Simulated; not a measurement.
ZnCdTe2:
```
ZnCdTe2
1.0
    2.21509     1.27889     7.28465
   -2.21509     1.27889     7.28465
    0.00000    -2.55777     7.28465
Zn Cd Te
1 1 2
Direct
  0.49934   0.49934   0.49934
  0.00161   0.00161   0.00161
  0.12959   0.12959   0.12959
  0.61948   0.61948   0.61948
```

Cartesian axes are those of the cell as given.

Task: Give the high-frequency dielectric tensor and the Born effective charge tensors of the independent atoms from DFPT, the unnamed program at the PBEsol level (PAW).

Result: 
ε∞:
```
9.18  0.00  0.00
0.00  9.18  0.00
0.00  0.00  9.23
```
Z* of atom 1 (Zn), rows: field, columns: displacement, in e:
```
2.14  0.00  0.00
0.00  2.14  0.00
0.00  0.00  1.98
```
Z* of atom 2 (Cd), rows: field, columns: displacement, in e:
```
2.06  0.00  0.00
0.00  2.06  0.00
0.00  0.00  2.22
```
Z* of atom 3 (Te), rows: field, columns: displacement, in e:
```
-2.21   0.00   0.00
 0.00  -2.21   0.00
 0.00   0.00  -1.87
```
Z* of atom 4 (Te), rows: field, columns: displacement, in e:
```
-1.99   0.00   0.00
 0.00  -1.99   0.00
 0.00   0.00  -2.33
```

Space group R3m. The first step of the workflow began from a Materials Project structure, measured or hypothetical; the Crystallography Open Database copy checked does not list it. Whether it is the stable phase at ambient conditions was not checked. The cell was relaxed with PBEsol under the symmetry of its start; whether a distortion lowers the energy is not shown. Scalar-relativistic: spin–orbit coupling is off unless named, which matters more the heavier the elements.

Potentials: the later of the program's two PAW sets.
